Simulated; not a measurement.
CeNi2:
```
CeNi2
1.0
    0.00000     3.53247     3.53247
    3.53247     0.00000     3.53247
    3.53247     3.53247     0.00000
Ce Ni
2 4
Direct
  0.50000   0.50000   0.50000
  0.75000   0.75000   0.75000
  0.12500   0.12500   0.12500
  0.62500   0.12500   0.12500
  0.12500   0.12500   0.62500
  0.12500   0.62500   0.12500
```

Relaxed with PBEsol. Special points in fractions of this cell's reciprocal vectors: Γ (0.000, 0.000, 0.000); X (0.500, 0.000, 0.500); U (0.625, 0.250, 0.625); K (0.375, 0.375, 0.750); L (0.500, 0.500, 0.500); W (0.500, 0.250, 0.750).

Q: List the band energies nearest the Fermi level at these points for the unnamed program at the PBEsol level (PAW).

A: In eV from the Fermi level; about four levels below and three above (degenerate sets whole), none deeper than 8.9 eV; points with the same levels are listed once.

```tsv
k	below	above
Γ	-0.37 -0.37 -0.37 -0.19	0.20 0.23 0.23 0.23
X	-1.31 -1.31 -1.28 -1.28	0.15 0.15 0.22 0.22
U	-1.53 -1.24 -1.04 -0.10	0.13 0.18 0.24
L	-0.47 -0.47 -0.37 -0.14	0.29 0.49 0.54
W	-1.48 -1.48 -1.13 -1.13	0.07 0.07 0.25 0.25
```

Space group Fd-3m (cubic Laves (MgCu2 type)). The workflow started from an entry of the Crystallography Open Database (COD). Its standing as an ambient phase is unchecked. The cell was relaxed with PBEsol under the symmetry of its start; whether a distortion lowers the energy is not shown. The workflow began spin-polarised and lost its moments. The 4f shell is in the valence. No Hubbard U is applied. Spin–orbit coupling is left out wherever it is not named.

Potentials: the later of the program's two PAW sets.
